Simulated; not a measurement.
**Na₃BPd and its competing phases**

Theory: DFT PBE, scalar-relativistic, plane waves, PAW. Settings: cutoff 420 eV, Γ-centred meshes spaced at most about 0.3 Å⁻¹, and about 0.25 Å⁻¹ or finer for metals (2π included), Gaussian smearing. No spin polarisation.

Energies over the elements count from the elements' standard structures at the same level, with no fitted energy shifts.

These are static total energies at zero pressure.

The competitors are the elements and 12 reference phases of this chemical system (from databases or known types, among them B2Pd5, B3Pd16, BPd2, BPd3, BPd4, BPd5, BPd6, Na2B29), relaxed at the same level; other known phases may be missing.

The candidate was reached from: a relaxed cell, shaken at random and relaxed again.

```cif
data_structure
_symmetry_space_group_name_H-M 'Pm'
_symmetry_Int_Tables_number 6
_cell_length_a 4.0526
_cell_length_b 5.0199
_cell_length_c 11.4550
_cell_angle_alpha 90.000
_cell_angle_beta 90.943
_cell_angle_gamma 90.000
_cell_volume 233.01
loop_
_atom_site_label
_atom_site_type_symbol
_atom_site_symmetry_multiplicity
_atom_site_Wyckoff_symbol
_atom_site_fract_x
_atom_site_fract_y
_atom_site_fract_z
_atom_site_occupancy
Na1 Na 1 b 0.52372 0.50000 0.49928 1
Na2 Na 1 b 0.04495 0.50000 0.00083 1
Na3 Na 1 a 0.50924 0.00000 0.14957 1
Na4 Na 1 a 0.05060 0.00000 0.64927 1
Na5 Na 1 a 0.05064 0.00000 0.35047 1
Na6 Na 1 a 0.52419 0.00000 0.85082 1
B1 B 1 b 0.28041 0.50000 0.25040 1
B2 B 1 b 0.28757 0.50000 0.75005 1
Pd1 Pd 1 b 0.78040 0.50000 0.24954 1
Pd2 Pd 1 b 0.78754 0.50000 0.74975 1
```

Question: Is it stable, and against what?

Answer: Not stable. Its formation energy is 0.157 eV/atom. The lowest competing mixture at this composition is this:

```json
{"phase": "Na", "space group": "-", "source": "element", "share of atoms": "0.5850", "ΔE_f (eV/atom)": "-0.0014"}
{"phase": "Na3B20", "space group": "Cmmm (No. 65)", "source": "Materials Project", "share of atoms": "0.1150", "ΔE_f (eV/atom)": "-0.060"}
{"phase": "BPd2", "space group": "Pnnm (No. 58)", "source": "COD", "share of atoms": "0.3000", "ΔE_f (eV/atom)": "-0.275"}
```

The lowest database cell of Na (-0.0014) lies slightly below the reference, hence the non-zero entry.

The mixture lies at -0.090 eV/atom, and the candidate lies 0.25 eV/atom above it. The candidate matches no cell in the subsets of the Crystallography Open Database and the Materials Project at hand. A phase this far over the hull is unlikely to be made.
